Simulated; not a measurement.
Task: Each is relaxed and computed with an electronic-structure code at the r²SCAN level (PAW). Which is the only one with a gap?
A. SiGe, P-6m2 (Ge on 1a, Si on 1f)
B. SiGeC2, P-4m2 (Si on 1a, C on 2g, Ge on 1c)
C. SiC, CsCl type
D. SiSnGeC, R3m (C on 3a, Si on 3a, Ge on 3a, Sn on 3a)

Result: B, SiGeC2, P-4m2 (Si on 1a, C on 2g, Ge on 1c). SiGeC2: gap 1.80 eV (indirect); SiSnGeC: metal; SiGe: metal; SiC: metal. Constructed cells (a structure type filled with these elements, in neither database checked): SiGe, P-6m2 (Ge on 1a, Si on 1f); SiC, CsCl type. Typed or built starts, not in the databases checked: SiGeC2, P-4m2 (Si on 1a, C on 2g, Ge on 1c); SiSnGeC, R3m (C on 3a, Si on 3a, Ge on 3a, Sn on 3a). Not the usual ambient phase: SiC, CsCl type. Unstable at this level: SiC, CsCl type. All cells were relaxed under the symmetry of their starts (and spin orders); stability against distortions was not tested throughout. Scalar-relativistic: spin–orbit coupling is off unless named, which matters more the heavier the elements.

Potentials: the earlier of the program's two PAW sets. The files were generated under PBE; for other functionals the program regenerates the frozen cores, and for LDA and PBEsol the local potential too.
